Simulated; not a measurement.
**CdClO₄, single run**

The command:

```bash
dft run input.yaml --threads 1 --pin off --max-ram 2560MiB --backend cpu --events-out ev --progress --plain --runs-dir out
```

Input:

```yaml
crystal:
  lattice:
    - [0.0, 3.55914, 3.55914]
    - [3.55914, 0.0, 3.55914]
    - [3.55914, 3.55914, 0.0]
  atoms:
    - { symbol: Cd, position: [0.5, 0.5, 0.5] }
    - { symbol: Cl, position: [0.0, 0.0, 0.0] }
    - { symbol: O, position: [0.127, 0.127, 0.127] }
    - { symbol: O, position: [0.619, 0.127, 0.127] }
    - { symbol: O, position: [0.127, 0.127, 0.619] }
    - { symbol: O, position: [0.127, 0.619, 0.127] }
  symmetry: { tolerance: 0.0003 }
kpoints:
  mp_grid: { grid: [5, 5, 5], shift: [0, 0, 0] }
magnetization:
  spin_polarized: false
scf:
  occupations: { method: fermi_dirac, width: 0.005 }
  n_extra_bands: 16
hamiltonian:
  pseudopotentials: { kind: paw }
  xc: r2scan
basis:
  ecutwfc: 500
output:
  forces: true
  stress: true
  eigenvalues: true
  write_density: true
  write_potential: true
  elf: true
  volumetric_format: npy
accuracy: medium
```

Origin of the cell: a known structure type with other elements, at an estimated volume, so it need not be a known compound.

Output (shortened):

```
SCF iter   1: F=—  HF=-11614.005411 eV  Δρ=1.32e-2  dr2=1.97e-1  dr2_τ=3.67e-1  defer=42
SCF iter   2: F=—  HF=-11614.031875 eV  Δρ=5.16e-3  dr2=2.85e-2  dr2_τ=4.66e-3  defer=88
SCF iter   3: F=—  HF=-11614.034268 eV  Δρ=3.75e-3  dr2=2.67e-2  dr2_τ=4.03e-4  defer=88
SCF iter   4: F=—  HF=-11614.029252 eV  Δρ=2.68e-3  dr2=1.39e-2  dr2_τ=1.55e-4  defer=88
SCF iter   5: F=—  HF=-11614.026826 eV  Δρ=1.99e-3  dr2=6.37e-3  dr2_τ=1.32e-4  defer=88
SCF iter   6: F=—  HF=-11614.024828 eV  Δρ=8.14e-4  dr2=7.12e-4  dr2_τ=2.32e-5  defer=88
SCF iter   7: F=—  HF=-11614.024718 eV  Δρ=1.05e-4  dr2=1.20e-5  dr2_τ=1.01e-6  defer=88
SCF iter   8: F=—  HF=-11614.024679 eV  Δρ=2.29e-5  dr2=4.49e-7  dr2_τ=4.16e-8  defer=88
SCF iter   9: F=-11614.024679 eV  HF=-11614.024679 eV  Δρ=4.30e-6  dr2=1.75e-8  dr2_τ=1.62e-9
SCF 1 converged in 9 iterations: F = -11614.024679 eV  dr2 = 1.75e-8
SCF converged after 9 iterations
Free energy (F): -11614.024679 eV
Harris-Foulkes:  -11614.024679 eV  (|F-HF|=5.46e-9)
Internal energy: -11614.023881 eV  (E = F + TS)
E sigma→0 (E₀):  -11614.024280 eV
Entropy (-TS):   -0.000798 eV (-0.133 meV/atom)
Fermi energy:    6.821571 eV
--- Per-component energies (eV) ---
  E_band       = -712.911259
  E_kinetic    = 1366.148494
  E_local      = -5657.812388  (includes V_loc(G=0)·N_el)
  E_nonlocal   = 252.913125
  E_hartree    = 2387.478198
  E_xc         = -559.390540
  E_vxc        = -797.174614  (∫ρ·V_xc dr)
  E_paw        = -5411.446228  (= ΣΔE_a)
  E_vpaw       = -704.999951  (= ΣTr[D̂ρ^β])
  E_aug_tail   = 0.004000  (compensation charges beyond the density's cutoff)
  E_vtau       = 53.059053  (kinetic-family band-sum trace: ∫τ·v_τ [+ j·A + Jᵃ·Aᵃ] dr)
  E_ewald      = -3991.089602
  E_core_change = -0.828941  (= ΣΔE_core)
  E_smearing   = -0.000798  (= −TS)
  Σ components = -11614.024679   (vs F -11614.024679, Δ=0.00e0)
--- Forces (eV/Å), atoms counted from 1 ---
  atom   1  Cd     0.000000    -0.000000     0.000000
  atom   2  Cl     0.000000    -0.000000     0.000000
  atom   3  O     -2.475903    -2.475903    -2.475903
  atom   4  O     -2.475903     2.475903     2.475903
  atom   5  O      2.475903     2.475903    -2.475903
  atom   6  O      2.475903    -2.475903     2.475903
  max |Σ_I F_I| component: 1.78e-15 eV/Å
--- Stress (GPa, compression-positive) ---
       -9.506988       0.000000      -0.000000
        0.000000      -9.506988       0.000000
       -0.000000       0.000000      -9.506988
  P = ⅓ Tr σ = -9.5070 GPa (-95.070 kbar)
```

Caveats: no moments, though an odd count or open d shells may carry them; the k mesh is coarse if the cell is a metal.

The run took 15 s on 1 thread of Arm Neoverse V1, with other jobs on the host, peak memory 0.57 GiB, from the program's own first density.
